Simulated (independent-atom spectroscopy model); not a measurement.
Simulated without chemical shifts from Dirac-Slater cross sections, dipole angular factors and TPP-2M paths; analyser transmission is flat. The TPP-2M gap parameter is set to 0, which shortens the paths if the solid is an insulator. At this photon energy non-dipole terms are ignored and TPP-2M is extrapolated. Listed are full shells bound by more than 14 eV, with kinetic energy above 150 eV and area above 1 % of the strongest (a doublet is listed only if both partners pass the cuts on binding and kinetic energy, and then whole if its stronger partner passes 1 %); Auger lines and the 2s levels of N, O and F are left out, and shallow levels are bands in real solids. Conditions: photon energy 9251.7 eV, 54.7° between source and analyser; density 12.09 g/cm³.

Q: Which composition gives this spectrum?

```
binding energy (eV)  relative intensity
               32.7                 2.5
               42.2                 1.6
               66.2                 2.7
               68.0                 1.5
               69.7                 1.8
              110.8                 6.5
              226.4                 9.1
              237.9                 7.0
              400.9                17.0
              463.4                10.2
              563.4                 9.6
              852.7                19.0
              870.0                10.3
             1008.6                41.1
             1735.0                40.2
             1793.0                30.2
             2194.0                63.9
             2469.0                36.2
             2708.0                29.5
             8333.0               100.0
```

In this model the signal per atom, relative to the largest, is 1.00 for the peak at 2194.0, 0.521 for the peak at 8333.0.

A. Ta₂Ni
B. Ta₃Ni₅
C. TaNi
D. TaNi₃

A: D. Assignments: 32.7 Ta 5p3/2, 42.2 Ta 5p1/2, 66.2 Ni 3p3/2, 68.0 Ni 3p1/2, 69.7 Ta 5s, 110.8 Ni 3s, 226.4 Ta 4d5/2, 237.9 Ta 4d3/2, 400.9 Ta 4p3/2, 463.4 Ta 4p1/2, 563.4 Ta 4s, 852.7 Ni 2p3/2, 870.0 Ni 2p1/2, 1008.6 Ni 2s, 1735.0 Ta 3d5/2, 1793.0 Ta 3d3/2, 2194.0 Ta 3p3/2, 2469.0 Ta 3p1/2, 2708.0 Ta 3s, 8333.0 Ni 1s. Intensity over signal per atom gives Ta 63.9/1.00 ≈ 64, Ni 100.0/0.521 ≈ 190, in the ratio 1 : 3.
